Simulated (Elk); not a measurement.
Deep levels in IrRu

```
Ru Ir
1.0
     2.72491    0.00000    0.00000
    -1.36246    2.35984    0.00000
     0.00000    0.00000    4.33070
Ru Ir
1 1
Direct
  0.66667 0.33333 0.00000
  0.00000 0.00000 0.50000
```

Atom numbers follow the list: Ru1, Ir2.

Structure from Materials Project entry mp-974421 (possibly hypothetical), not relaxed further.

Spin polarisation is left out, and whether a magnetic state lies lower isn't shown here.

Computed with Elk 11.2.3 with local patches, DFT, PBE, all-electron APW+lo, Dirac cores, scalar-relativistic bands.

The runs use a Γ-centred 12×12×7 k mesh, Fermi–Dirac smearing of 0.0544 eV, R·Kmax = 8 on the mean sphere radius, lmax = 10, no spin polarisation; no run of a second program bears this one out, and levels, gaps and moments can depend on Elk's basis and start.

Levels are Kohn–Sham eigenvalues in eV below the Fermi level. Cores are solved by the Dirac equation on point nuclei, without Breit or QED terms; the bands are scalar-relativistic. These are initial-state values: measured binding energies are usually larger (except deep s levels of the heaviest atoms), while splittings and shifts carry over better.

Ir2 (sphere radius 2.37 bohr, 75.00 e inside): 1s 76017.7, 2s 13284.4, 2p1/2 12723.6, 2p3/2 11095.7, 3s 3103.4, 3p1/2 2852.6, 3p3/2 2496.1, 3d3/2 2078.1, 3d5/2 2001.0, 4s 658.39, 4p1/2 552.59, 4p3/2 468.28, 4d3/2 295.06, 4d5/2 279.41, 5s 92.96

List the core levels of Ru1.

1s 21923.5, 2s 3149.1, 2p1/2 2909.6, 2p3/2 2778.6, 3s 552.20, 3p1/2 459.28, 3p3/2 437.06, 3d3/2 272.65, 3d5/2 268.32.

What are the spin–orbit splittings of the core shells of Ir2?

2p 1627.9 eV, 3p 356.5 eV, 3d 77.1 eV, 4p 84.3 eV, 4d 15.6 eV.

Shifts from these values (positive: deeper below the Fermi level) under changes of the run:

```json
{"change": "functional LDA", "Ru1 1s (eV)": "-29.24", "Ru1 3d5/2 (eV)": "+0.14", "Ir2 1s (eV)": "-62.34", "Ir2 5s (eV)": "+0.06"}
{"change": "volume scaled by 0.97", "Ru1 1s (eV)": "0.00", "Ru1 3d5/2 (eV)": "+0.02", "Ir2 1s (eV)": "+0.05", "Ir2 5s (eV)": "+0.09"}
{"change": "functional AM05", "Ru1 1s (eV)": "-27.09", "Ru1 3d5/2 (eV)": "+0.10", "Ir2 1s (eV)": "?", "Ir2 5s (eV)": "+0.06"}
{"change": "volume scaled by 0.9405", "Ru1 1s (eV)": "0.00", "Ru1 3d5/2 (eV)": "+0.03", "Ir2 1s (eV)": "+0.10", "Ir2 5s (eV)": "?"}
```

What belongs in the row "functional AM05", column "Ir2 1s (eV)"?

-58.24.

What belongs in the row "volume scaled by 0.9405", column "Ir2 5s (eV)"?

+0.17.

Run times: 5 timed runs behind this (inputs of 2 atoms) needed 90 s to 3.4 min of wall time each (median 2.3 min), on one thread of Arm Neoverse V1 (where recorded). Launch command of the longest: `OMP_NUM_THREADS=1 elk`. Some hosts were shared, so the times are rough.
